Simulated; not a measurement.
# Equation of state of ThPb

```cif
data_structure
_symmetry_space_group_name_H-M 'I4_1/amd:1'
_symmetry_Int_Tables_number 141
_cell_length_a 4.5450
_cell_length_b 4.5450
_cell_length_c 11.2880
_cell_angle_alpha 90.000
_cell_angle_beta 90.000
_cell_angle_gamma 90.000
_cell_volume 233.18
loop_
_atom_site_label
_atom_site_type_symbol
_atom_site_symmetry_multiplicity
_atom_site_Wyckoff_symbol
_atom_site_fract_x
_atom_site_fract_y
_atom_site_fract_z
_atom_site_occupancy
Th1 Th 4 a 0.00000 0.00000 0.00000 1
Pb1 Pb 4 b 0.50000 0.50000 0.00000 1
```

The runs use the primitive cell with vectors (-2.272, 2.272, 5.644), (2.272, -2.272, 5.644), (2.272, 2.272, -5.644) Å, to which the k mesh refers.

The cell comes from COD entry 2310898, which wasn't checked; take it as a given geometry.

Spin–orbit coupling is left out, though it moves levels of the heavy atoms by tenths of an eV or more.

Methods: DFT, PBE, all-electron LAPW, scalar-relativistic; DFT, PBE, PAW with the program's default frozen-core files, scalar-relativistic.

For LAPW: a Γ-centred 13×13×13 k mesh, Fermi–Dirac smearing of 0.03 eV, basis error target 0.5 meV/atom, no spin polarisation. PAW takes a cutoff of 420 eV at this cell. The runs share mesh, smearing and spin set-up. Plane-wave (PAW) pressures include the program's estimate of the Pulay term.

The cell above is scaled evenly, with fractional coordinates and shape held.

```json
{"V/V(cell)": "0.9500", "V (Å³/atom)": "27.690", "P, LAPW (GPa)": "10.87", "P, PAW (GPa)": "10.82", "free energy over the lowest listed, PAW (meV/atom)": "106.8"}
{"V/V(cell)": "0.9750", "V (Å³/atom)": "28.418", "P, LAPW (GPa)": "8.14", "P, PAW (GPa)": "8.09", "free energy over the lowest listed, PAW (meV/atom)": "64.0"}
{"V/V(cell)": "1.0000", "V (Å³/atom)": "29.147", "P, LAPW (GPa)": "5.73", "P, PAW (GPa)": "5.68", "free energy over the lowest listed, PAW (meV/atom)": "32.8"}
{"V/V(cell)": "1.0250", "V (Å³/atom)": "29.876", "P, LAPW (GPa)": "3.61", "P, PAW (GPa)": "3.56", "free energy over the lowest listed, PAW (meV/atom)": "11.8"}
{"V/V(cell)": "1.0500", "V (Å³/atom)": "30.604", "P, LAPW (GPa)": "1.73", "P, PAW (GPa)": "1.68", "free energy over the lowest listed, PAW (meV/atom)": "0.0"}
```

Run times: 10 timed runs behind this (inputs of 4 atoms) needed 40 s to 7.2 min of wall time each (median 3.4 min), on one thread of Arm Neoverse V2 (where recorded). Some hosts were shared, so the times are rough. The program was a development build.
